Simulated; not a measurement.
Fields on a plane of MgO (space group P3m1)

```
MgO
1.0
    3.26525     0.00000     0.00000
   -1.63263     2.82779     0.00000
    0.00000     0.00000    15.50942
Mg O
6 6
Direct
  0.33333   0.66667   0.35189
  0.33333   0.66667   0.02071
  0.66667   0.33333   0.18630
  0.66667   0.33333   0.51809
  0.66667   0.33333   0.85250
  0.00000   0.00000   0.68630
  0.33333   0.66667   0.14832
  0.33333   0.66667   0.47954
  0.66667   0.33333   0.98145
  0.66667   0.33333   0.31391
  0.66667   0.33333   0.64704
  0.00000   0.00000   0.81395
```

The slice is a (0001) plane (indices of the conventional cell) through the point (0.667, 0.333, 0.981) (fractional), spanned by u = [110] and v = [1 -1 0] in vectors of this cell: u (3.27 Å) and v (5.66 Å, at 90° to u). It covers one period; positions are fractions (u, v).

Atoms on it: O at (0.00, 0.00); O at (0.50, 0.50). Other atoms lie within 1 Å of the plane.

Method: PBEsol (plane waves to 420 eV, PAW, scalar-relativistic). k mesh 9×9×2. Inside the PAW spheres the values are not all-electron values, and peaks at nuclei hang on which shells count as valence. MgO was relaxed with its symmetry unable to fall. The relaxation of MgO began in Cm and ended in this group. This structure of MgO comes from the Materials Project and wasn't matched to a measured cell, so whether it has been observed is unchecked; the measured ambient cells at hand have space group No. 225.

```
|xxxx99999977330000003377999999xx|
|88999999886633000000336688999999|
|99999999775522000000225577999999|
|99998877553311000000113355778899|
|55554444221100000000001122444455|
|00000000000000000000000000000000|
|00000000000000111111000000000000|
|33220000001133444444331100000022|
|44331100003366777777663300001133|
|44331100226688999999886622001133|
|22110000559999999999999955000011|
|00000022889999998899999988220000|
|00001155999999xxxxxx999999551100|
|00003377999988xxxxxx889999773300|
|00003377999999xxxxxx999999773300|
|00003366889999998899999988663300|
|00002255779999999999999977552200|
|00001133557788999999887755331100|
|00000011224444555555444422110000|
|00000000000000000000000000000000|
|11110000000000000000000000000011|
|44443311000000223322000000113344|
|77776633000011334433110000336677|
|99998866220011334433110022668899|
|99999999550000112211000055999999|
|88999999882200000000002288999999|
|xxxx99999955110000001155999999xx|
|xxxx88999977330000003377999988xx|
```
Scale: ten equal steps from 0.03 (start of '0') to 0.84 (end of '9'), in the order '0123456789'. Values: electron localisation function (ELF). The map has 16 points along u (two characters each, u = 0 at the left) and 28 along v (v = 0 in the bottom row). Points within 0.4 Å of a nucleus are blanked (x), as the pseudised field means little there.

```
v \ u   0.00   0.12   0.25   0.38   0.50   0.62   0.75   0.88
-----  -----  -----  -----  -----  -----  -----  -----  -----
0.86   0.007  0.005  0.002  0.000  0.000  0.000  0.002  0.005
0.71   0.000  0.000  0.001  0.001  0.001  0.001  0.001  0.000
0.57   0.000  0.001  0.005  0.016  0.020  0.016  0.005  0.001
0.43   0.000  0.001  0.004  0.016  0.021  0.016  0.004  0.001
0.29   0.000  0.000  0.001  0.001  0.001  0.001  0.001  0.000
0.14   0.006  0.004  0.002  0.000  0.000  0.000  0.002  0.004
0.00   0.000  0.021  0.006  0.001  0.000  0.001  0.006  0.021
```

Values: density of the highest valence band (whole band, smooth part) in e/Å³.
